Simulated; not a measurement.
Input file for the program:

Input:
```yaml
crystal:
  lattice:
    - [1.4268205312, 0.8237752178, 5.9670831512]
    - [-1.4268205312, 0.8237752178, 5.9670831512]
    - [0.0, -1.6475504356, 5.9670831512]
  atoms:
    - { symbol: Pt, position: [0.0, 0.0, 0.0] }
    - { symbol: Co, position: [0.5, 0.5, 0.5] }
    - { symbol: O, position: [0.1123426632, 0.1123426632, 0.1123426632] }
    - { symbol: O, position: [0.8876573368, 0.8876573368, 0.8876573368] }
kpoints:
  mp_grid: { grid: [17, 17, 17] }
  band_path:
    path:
      - [[0.0, 0.0, 0.0], [0.5, 0.5, 0.5], [0.8206275336, 0.1793724664, 0.5]]  # Γ-T-H_2
      - [[0.5, -0.1793724664, 0.1793724664], [0.5, 0.0, 0.0], [0.0, 0.0, 0.0], [0.3396862332, -0.3396862332, 0.0]]  # H_0-L-Γ-S_0
      - [[0.6603137668, 0.0, 0.3396862332], [0.5, 0.0, 0.5], [0.0, 0.0, 0.0]]  # S_2-F-Γ
    npoints: 16
basis: { xc_grid: 2 }
hamiltonian:
  xc: pbe
  pseudopotentials: { kind: paw }
scf:
  n_extra_bands: 8
  convergence: { dr2_threshold: 0.0000000001 }
  occupations: { method: gaussian, width: 0.05 }
checkpoint: { write: metal.run }
output:
  forces: true
  stress: true
  eigenvalues: true
  cutoff_correction: 700 eV
  dos:
    e_range: [-15.0, 12.0]
    de: 0.05
    nscf_kmesh: { grid: [25, 25, 25] }
    projected: { site_lists: { cell: [Co, O, Pt] } }
```

Output (shortened):

```
basis.fft_grid_basis auto: the FFT boxes are laid along the combinations [[1, 0, -1], [0, 1, -1], [0, 0, 1]] of the cell's own vectors, 2.854, 2.854 and 6.190 …
Pseudopotential: Pt, paw, valence charge 18
Pseudopotential: Co, paw, valence charge 17
Pseudopotential: O, paw, valence charge 6
Functional definition: PBE
Crystal: 4 atoms, lattice volume = 42.082 Å³
Basis set: ecut = 420 eV, 835 PW (Γ), FFT grids on a1−a3, a2−a3, a3, exchange–correlation on 40×40×90 points (8 copies of the dense FFT grid, shifted against one another)
Bands: 32, of which v1, the nominal top of the filled ones, is band 24 counted from 1 (23 counted from 0)
Symmetry: 12 space group operations
Space group: R-3m (ITA 166), of the structure as read, at distance tolerance 3.5e-5 Å
k-points: 489 of 4913
SCF iter   1: F=—  HF=-18782.434881 eV  |F-HF|=—  |Δ(HF+E_count)|=         —  Δρ=5.17e-3  dr2=6.69e-3  ethr=1.77e-3  ⟨swp⟩=6.3  Hψ=63966  notcnv=0  defer=21
preconditioner: auto → none
SCF iter   2: F=—  HF=-18782.434929 eV  |F-HF|=—  |Δ(HF+E_count)|=   4.73e-5  Δρ=2.09e-3  dr2=1.10e-3  ethr=1.42e-5  ⟨swp⟩=1.7  Hψ=22687  notcnv=0  defer=224
SCF iter   3: F=—  HF=-18782.434997 eV  |F-HF|=—  |Δ(HF+E_count)|=   6.86e-5  Δρ=2.55e-4  dr2=1.16e-5  ethr=2.34e-6  ⟨swp⟩=1.7  Hψ=19249  notcnv=0  defer=224
SCF iter   4: F=—  HF=-18782.434943 eV  |F-HF|=—  |Δ(HF+E_count)|=   5.42e-5  Δρ=9.74e-5  dr2=1.34e-6  ethr=2.48e-8  ⟨swp⟩=2.0  Hψ=24828  notcnv=0  defer=224
SCF iter   5: F=—  HF=-18782.434944 eV  |F-HF|=—  |Δ(HF+E_count)|=   5.25e-7  Δρ=2.16e-5  dr2=9.13e-8  ethr=2.85e-9  ⟨swp⟩=2.0  Hψ=20825  notcnv=0  defer=224
SCF iter   6: F=—  HF=-18782.434944 eV  |F-HF|=—  |Δ(HF+E_count)|=   2.77e-8  Δρ=2.98e-6  dr2=2.06e-9  ethr=1.94e-10  ⟨swp⟩=2.0  Hψ=20407  notcnv=0  defer=224
SCF iter   7: F=—  HF=-18782.434944 eV  |F-HF|=—  |Δ(HF+E_count)|=   1.10e-9  Δρ=9.17e-7  dr2=2.46e-10  ethr=4.38e-12  ⟨swp⟩=2.0  Hψ=20552  notcnv=0  defer=224
SCF iter   8: F=-18782.434944 eV  HF=-18782.434944 eV  |F-HF|=3.64e-12  |Δ(HF+E_count)|=  4.37e-11  Δρ=1.46e-7  dr2=4.94e-12  ethr=1.00e-12  ⟨swp⟩=7.6  Hψ=63312  notcnv=0
SCF 1 converged in 8 iterations: F = -18782.434944 eV  dr2 = 4.94e-12
NSCF: frozen V_eff on 115 k-points
NSCF: frozen V_eff on 1469 k-points
SCF converged after 8 iterations
Free energy (F): -18782.434944 eV
Harris-Foulkes:  -18782.434944 eV  (|F-HF|=3.64e-12)
Internal energy: -18782.434338 eV  (E = F + TS)
E sigma→0 (E₀):  -18782.434641 eV
Entropy (-TS):   -0.000606 eV (-0.151 meV/atom)
Estimated correction to a cutoff of 700 eV: -0.020475 eV
Fermi energy:    16.038677 eV
--- Per-component energies (eV) ---
  E_band       = -495.974704
  E_kinetic    = 1436.160745
  E_local      = -5756.905025  (includes V_loc(G=0)·N_el)
  E_nonlocal   = 751.889437
  E_hartree    = 2304.565968
  E_xc         = -565.743320
  E_vxc        = -693.027052  (∫ρ·V_xc dr)
  E_paw        = -11282.856015  (= ΣΔE_a)
  E_vpaw       = -843.229718  (= ΣTr[D̂ρ^β])
  E_aug_tail   = 0.005009  (compensation charges beyond the density's cutoff)
  E_ewald      = -5669.551138
  E_smearing   = -0.000606  (= −TS)
  E_closure    =  0.000000  (closes the sum)
  Σ components = -18782.434944   (vs F -18782.434944, Δ=0.00e0)
  [band-id]    e_kinetic+e_local+e_nonlocal+2·e_hartree+e_vxc+e_vpaw+e_augmentation_tail = -495.974667   (vs E_band -495.974704, Δ=3.64e-5)
--- Forces (eV/Å), atoms counted from 1 ---
  atom   1  Pt     0.00000000     0.00000000     0.00000000
  atom   2  Co     0.00000000     0.00000000     0.00000000
  atom   3  O      0.00000000     0.00000000     0.00266412
  atom   4  O      0.00000000     0.00000000    -0.00266412
  max |Σ_I F_I| component: 9.25e-18 eV/Å
--- Stress (GPa, compression-positive) ---
       -0.018059       0.000000       0.000000
        0.000000      -0.018059       0.000000
        0.000000       0.000000      -0.014465
  P = ⅓ Tr σ = -0.0169 GPa (-0.169 kbar)
--- Band table (eV; the first three rows and the last of 489) ---
  k-point 0: bands = ["-82.6143", "-79.6556", "-42.9421", "-42.9421", "-42.9010", "-37.2167", "-36.5120", "-36.5120", "-5.4278", "-3.5610", "6.5423", "9.1649", "9.5981", "9.5981", "11.5200", "12.7227", "12.7227", "12.9338", "12.9338", "14.1185", "14.1185", …
  k-point 1: bands = ["-82.6138", "-79.6553", "-42.9444", "-42.9426", "-42.9006", "-37.2156", "-36.5208", "-36.5142", "-5.3888", "-3.5580", "6.5933", "9.2607", "9.4776", "9.6169", "11.6264", "12.4927", "12.5951", "12.8954", "13.0287", "14.0975", "14.1420", …
  k-point 2: bands = ["-82.6124", "-79.6547", "-42.9510", "-42.9442", "-42.8996", "-37.2127", "-36.5458", "-36.5204", "-5.2749", "-3.5499", "6.7381", "9.1993", "9.5300", "9.6711", "11.8050", "12.0058", "12.3190", "12.7752", "13.2724", "13.8972", "14.1562", …
  k-point 488: bands = ["-82.6138", "-79.6552", "-42.9444", "-42.9426", "-42.9006", "-37.2156", "-36.5208", "-36.5142", "-5.1556", "-3.9205", "8.1797", "8.7716", "9.5038", "9.7580", "9.9750", "11.8398", "11.9846", "12.8861", "13.0231", "14.2053", "14.2320", …
```

Cost: about 90 core-seconds (a rough figure) on shared cores.

The PBE relaxation kept the symmetry of its start. The run is not spin-polarised. No Hubbard U is applied. Without spin polarisation and U, an open-shell compound can come out a false metal. Spin–orbit coupling is left out wherever it is not named.

Potentials: the later of the program's two PAW sets.

The program is a plane-wave DFT code.
